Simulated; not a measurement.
WGeN$_{4}$Si:
```yaml
crystal:
  lattice:
    - [2.94033, 0.00000, 0.00000]
    - [-1.47017, 2.54640, 0.00000]
    - [0.00000, 0.00000, 41.00000]
  atoms:
    - { symbol: N, position: [0.66667, 0.33333, 0.41284] }
    - { symbol: Si, position: [0.00000, 0.00000, 0.42441] }
    - { symbol: N, position: [0.00000, 0.00000, 0.46675] }
    - { symbol: W, position: [0.33333, 0.66667, 0.49687] }
    - { symbol: N, position: [0.00000, 0.00000, 0.52690] }
    - { symbol: Ge, position: [0.00000, 0.00000, 0.57198] }
    - { symbol: N, position: [0.66667, 0.33333, 0.58716] }
```
The layer is periodic in x and y and isolated along z.

Relaxed with r²SCAN+D4. Special points in fractions of this cell's reciprocal vectors: Γ (0.000, 0.000, 0.000); M (0.500, 0.000, 0.000); K (0.333, 0.333, 0.000).

### Question
List the band energies nearest the valence-band maximum at these points for r²SCAN+D4 (plane waves, PAW).

### Answer
In eV from the valence-band maximum; about four levels below and three above (degenerate sets whole), none deeper than 8.9 eV; … stands for higher levels left out; points with the same levels are listed once.

```csv
k,below,above
Γ,-3.02 -3.02 -2.65 0.00,2.82 3.08 3.08
M,-3.37 -2.66 -2.48 -1.36,2.61 3.20 3.84
K,-3.58 -3.11 -2.82 -0.53,1.79 4.44 …
```

Space group P3m1 (Janus MA2Z4-type). The layer was typed in or built on a layer type; whether it exists free-standing was not checked. The cell was relaxed with r²SCAN+D4 under the symmetry of its start; whether a distortion lowers the energy is not shown. The run is not spin-polarised. Spin–orbit coupling is left out wherever it is not named.

Potentials: the later of the program's two PAW sets.
